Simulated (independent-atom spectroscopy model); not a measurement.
## Simulated characterisation of AcBr₃

Density 5.86 g/cm³ (from a cell in the Crystallography Open Database); formula mass 467 g/mol; mass fractions Ac 48.6 %, Br 51.4 %.

**Electron mean free paths.** Computed with TPP-2M (inelastic) and free-atom Dirac partial waves (elastic, transport); the effective attenuation length for overlayers is L = λ(1 − 0.738 ω) with albedo ω = λ/(λ + λ_tr). The TPP-2M gap parameter is set to 0, which shortens the paths if the solid is an insulator. Both formulas are extrapolated above 2 keV.

TPP-2M valence count per formula unit: 24; free-electron plasmon energy 15.8 eV.

```csv
energy (eV),inelastic λ (nm),elastic (nm),transport (nm),albedo,attenuation length (nm)
100,0.536,0.473,1.38,0.280,0.425
159,0.652,0.583,1.77,0.269,0.523
198,0.732,0.643,1.95,0.273,0.585
200,0.736,0.646,1.96,0.273,0.588
500,1.32,0.902,3.58,0.269,1.06
1000,2.20,1.27,6.82,0.244,1.80
5000,7.97,3.14,50.8,0.136,7.17
10000,14.3,4.85,138,0.094,13.3
```

**Photoelectron survey.** Simulated survey. Each area is atoms × Dirac-Hartree-Slater cross section × dipole angular factor (unpolarised light) × TPP-2M mean free path, with flat transmission and tabulated elemental binding energies, so there are no chemical shifts. The TPP-2M gap parameter is set to 0, which shortens the paths if the solid is an insulator. At this photon energy non-dipole terms are ignored and TPP-2M is extrapolated. Listed are full shells bound by more than 14 eV, with kinetic energy above 150 eV and area above 1 % of the strongest (a doublet is listed only if both partners pass the cuts on binding and kinetic energy, and then whole if its stronger partner passes 1 %); Auger lines and the 2s levels of N, O and F are left out, and shallow levels are bands in real solids.

Conditions: photon energy 9251.7 eV, 45° between source and analyser.

Peaks as binding energy (eV) (assignment, relative intensity): 15.0 (Ac 6p3/2, 1.2), 24.0 (Ac 6p1/2, 0.78), 27.0 (Br 4s, 1.5), 80.0 (Ac 5d, 9.4), 167.0 (Ac 5p3/2, 7.6), 182.0 (Br 3p3/2, 9.4), 189.0 (Br 3p1/2, 5.2), 215.0 (Ac 5p1/2, 4.5), 257.0 (Br 3s, 12.4), 272.0 (Ac 5s, 3.8), 319.0 (Ac 4f, 9.1), 639.0 (Ac 4d5/2, 28.4), 675.0 (Ac 4d3/2, 21.6), 890.0 (Ac 4p3/2, 31.4), 1080.0 (Ac 4p1/2, 17.7), 1269.0 (Ac 4s, 13.4), 1550.0 (Br 2p3/2, 57.1), 1596.0 (Br 2p1/2, 31.8), 1782.0 (Br 2s, 66.5), 3219.0 (Ac 3d5/2, 100.0), 3370.0 (Ac 3d3/2, 75.0), 3909.0 (Ac 3p3/2, 87.7), 4656.0 (Ac 3p1/2, 42.0), 5002.0 (Ac 3s, 26.1).

**X-ray optical constants.** Calculated from Henke scattering factors for independent atoms, n = 1 − δ + iβ; rough below about 100 eV and near edges. The attenuation length counts photoabsorption alone, and no critical angle is given where β exceeds 0.3 δ.

| hν (eV) | δ | β | attenuation length (μm) | critical angle (°) |
| --- | --- | --- | --- | --- |
| 1740 | 2.415e-04 | 1.130e-04 | 0.502 | – |
| 1930 | 2.162e-04 | 8.815e-05 | 0.580 | – |
| 2293.2 | 1.637e-04 | 4.928e-05 | 0.873 | – |
| 5414.7 | 3.323e-05 | 5.416e-06 | 3.36 | 0.467 |
| 6403.8 | 2.399e-05 | 2.992e-06 | 5.15 | 0.397 |
| 6890 | 2.074e-05 | 2.304e-06 | 6.22 | 0.369 |
| 12000 | 6.656e-06 | 3.030e-07 | 27.1 | 0.209 |
| 12398.4 | 6.198e-06 | 2.683e-07 | 29.7 | 0.202 |
| 17200 | 3.283e-06 | 2.924e-07 | 19.6 | 0.147 |

The total electron density is 1.47 per Å³.
